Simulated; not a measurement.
Crystals of one structure type (cubic Laves (MgCu2 type)), relaxed and computed with plane-wave PAW PBEsol.

```json
[
 {"crystal": "InAg2", "a (Å)": "7.752", "ΔH_f (eV/atom)": "0.02"},
 {"crystal": "In2Pt", "a (Å)": "…", "ΔH_f (eV/atom)": "…"},
 {"crystal": "Sn2Pt", "a (Å)": "8.201", "ΔH_f (eV/atom)": "0.67"},
 {"crystal": "In2Au", "a (Å)": "8.303", "ΔH_f (eV/atom)": "0.36"}
]
```

**Question.** Complete the blanks.

**Answer.** 
- In2Pt, a (Å): 7.945
- In2Pt, ΔH_f (eV/atom): 0.54

Constructed cells (a structure type filled with these elements, in neither database checked): InAg2, cubic Laves (MgCu2 type); In2Pt, cubic Laves (MgCu2 type); Sn2Pt, cubic Laves (MgCu2 type); In2Au, cubic Laves (MgCu2 type). Unstable at this level: InAg2, cubic Laves (MgCu2 type). All cells were relaxed under the symmetry of their starts (and spin orders); stability against distortions was not tested throughout. Rows with no word on spin ran without spin polarisation. Scalar-relativistic: spin–orbit coupling is off unless named, which matters more the heavier the elements.

Potentials: the earlier of the program's two PAW sets. The files were generated under PBE; for other functionals the program regenerates the frozen cores, and for LDA and PBEsol the local potential too.

Formation energies count from the lowest solids of the elements computed at the same level, not from gases.
